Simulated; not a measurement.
# Relaxing AuCu3-type EuRu3

Computed with an electronic-structure code (plane waves, PAW, 420 eV cutoff): PBE+U (U_eff = 6 eV on Eu 4f), scalar-relativistic, collinear spin, 8×8×8 k-mesh, Gaussian smearing of 0.05 eV. The datasets are the program's generated set soft_2.

This is a trial structure made by placing the elements on a prototype's sites, so it needn't be the stable form.

The start:

```xyz
4
Lattice="4.2530 0.0000 0.0000 0.0000 4.2530 0.0000 0.0000 0.0000 4.2530" Properties=species:S:1:pos:R:3 pbc="T T T"
Eu    0.0000    0.0000    0.0000
Ru    0.0000    2.1265    2.1265
Ru    2.1265    2.1265    0.0000
Ru    2.1265    0.0000    2.1265
```

Moments typed, the run going on from the state of an earlier one (μB, in the order of the atoms): 7.0, 0.0, 0.0, 0.0.

The first steps of the search for zero pressure:

```
run  level  k-mesh        kind  V (Å³/atom)  P (GPa)  gap on the mesh (eV)  largest moment (μB)
  1  PBE+U   4×4×4  fixed cell        19.23    -12.0                 metal                 6.68
```

**Question.** At which volume does PBE+U reach zero pressure?

**Answer.** 17.07 Å³/atom, about 11.3 % under the start.

The steps that followed:

```
run  level  k-mesh        kind  V (Å³/atom)  P (GPa)  E − E(final) (meV/atom)  gap on the mesh (eV)  largest moment (μB)
  2  PBE+U   4×4×4  fixed cell        17.69     -4.5                        –                 metal                 6.63
  3  PBE+U   4×4×4  fixed cell        17.03      0.6                        –                 metal                 6.60
  4  PBE+U   4×4×4  fixed cell        17.10      0.0                        –                 metal                 6.60
  5  PBE+U   8×8×8  fixed cell        17.10     -0.3                      0.0                 metal                 6.59
  6  PBE+U   8×8×8  fixed cell        17.04      0.3                      0.0                 metal                 6.59
  7  PBE+U   8×8×8  fixed cell        17.07      0.0                      0.0                 metal                 6.59
```

The final structure (symmetry read at 0.01 Å). The structure is cubic, space group Pm-3m (No. 221). The conventional cell has a = 4.087 Å, b = 4.087 Å, c = 4.087 Å, α = 90.00°, β = 90.00°, γ = 90.00°. Eu (site symmetry m-3m) has 12 Ru at 2.89 Å as nearest neighbours. Ru (site symmetry 4/mmm) has 4 Eu at 2.89 Å and 8 Ru at 2.89 Å as nearest neighbours. (Neighbours are counted to 15 % beyond the shortest distance.)

- Of 4 converged starts of the open shells, 2 reached the lowest state found; the highest ended 6 meV/atom above it.
- Among 5 magnetic starts the lowest energy, to 0.5 meV/atom, came from: ferromagnetic. The next state (small parallel starting moments) lies 3.8 meV/atom higher.
- At the final geometry the gap, band path included, is zero (metallic) and the site spin moments are Eu 6.59; Ru -0.62 μB.
- The equation of state gives B0 = 146 GPa.
- The runs in the table took roughly 2.9 core-minutes.

Open d and f shells can converge to several self-consistent states; this is the one that the run reached. Scalar-relativistic only: spin–orbit splittings of the heavy atoms' levels are missing. Site moments are of spin, integrated over atomic spheres.
